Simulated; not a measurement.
This guess for SiBI is about to be relaxed.

```
CELL_PARAMETERS angstrom
4.98242 -2.93349 0.00000
4.98242 2.93349 0.00000
-3.20270 0.00000 4.83025
ATOMIC_POSITIONS crystal
Si 0.50000 0.00000 0.00000
Si 0.00000 0.50000 0.00000
B 0.00000 0.00000 0.00000
B 0.00000 0.00000 0.50000
I 0.40630 0.40630 0.67299
I 0.59370 0.59370 0.32701
```

Method: DFT PBE, scalar-relativistic, plane waves, PAW. Cutoff 420 eV, Gaussian smearing, Γ-centred meshes. Cell and atoms relax first on a coarse mesh and then on a finer one. In between, the cell is made exact in the group found at 0.06 Å. In metals the finer mesh still leaves noise of several meV/atom or more. The steps can't lower the symmetry of their start. No spin polarisation.

A guess keeps its type if space group and coordination stay and the shape of the cell changes little (axis ratios within about 15 %, angles within 6°); the volume may change.

Question: Will the relaxed cell still be of the starting type?

Answer: It doesn't keep its type. The symmetry stays C2/m (No. 12). The volume per atom shrinks by 3.7 %, from 23.5 to 22.7 Å³. The shortest distance goes from 2.89 Å (Si–B) to 2.02 Å (Si–B). Counting neighbours within 15 % of an atom's shortest distance, the start has B 6, I 13, Si 8 and the end B 4/6, I 5, Si 2. In detail, at the end around Si lie 2 B at 2.02 Å, 2 Si at 2.34 Å and 2 I at 3.15 Å; B on its first site is surrounded by 4 Si at 2.02 Å; around I lie 3 B at 2.80–2.97 Å and 2 Si at 3.15 Å; 1 more site not described.

```cif
data_structure
_symmetry_space_group_name_H-M 'C2/m'
_symmetry_Int_Tables_number 12
_cell_length_a 6.6028
_cell_length_b 4.6757
_cell_length_c 8.8119
_cell_angle_alpha 90.000
_cell_angle_beta 90.392
_cell_angle_gamma 90.000
_cell_volume 272.04
loop_
_atom_site_label
_atom_site_type_symbol
_atom_site_symmetry_multiplicity
_atom_site_Wyckoff_symbol
_atom_site_fract_x
_atom_site_fract_y
_atom_site_fract_z
_atom_site_occupancy
Si1 Si 4 e 0.25000 0.25000 0.00000 1
B1 B 2 a 0.00000 0.00000 0.00000 1
B2 B 2 c 0.00000 0.00000 0.50000 1
I1 I 4 i 0.35168 0.00000 0.32385 1
```

Energies over the elements count from the elements' standard structures at the same level, with no fitted energy shifts.

Question: At what energy does it end?

Answer: +1.10 eV/atom. A positive value: parting into the elements would lower its energy.

The last run used a 10×10×4 mesh (in the run's order of axes) for its 6-atom cell and Gaussian smearing of 0.10 eV. These runs have no spin–orbit coupling, which can matter for I. The reference form of I is held partly by dispersion forces, which this level lacks. A structure relaxed within its symmetry needn't be a true minimum.

In counts of neighbours, a slash parts the counts of unlike sites.

Wall time of the runs with 6 atoms in the input, where recorded: PBE single point, 14 s; PBE cell relaxation (2 runs), 7.1 to 8.7 min each. They ran on one thread of Arm Neoverse N1. Launch command: `dft run input.yaml --threads 1 --pin off --max-ram 2560MiB --backend cpu --events-out ev --progress --plain --runs-dir out`. This isn't a like-for-like benchmark. The hosts were shared with other jobs. The program was a development build.
